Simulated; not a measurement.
Given:

CdTe (zinc blende, F-43m), a = 6.558 Å, b = 6.558 Å, c = 6.558 Å, α = 90.00°, β = 90.00°, γ = 90.00°; the cell used has 2 atoms.

This is the r²SCAN-relaxed structure.

Question: All from plane-wave PAW r²SCAN, unless another level is named. Give the Bader charges.

Answer: Te -0.62, Cd +0.62 e.

Symmetry was held in the r²SCAN relaxation; of distortions, only those at the zone centre were tested. Spin–orbit coupling is left out wherever it is not named.

Potentials: the later of the program's two PAW sets.
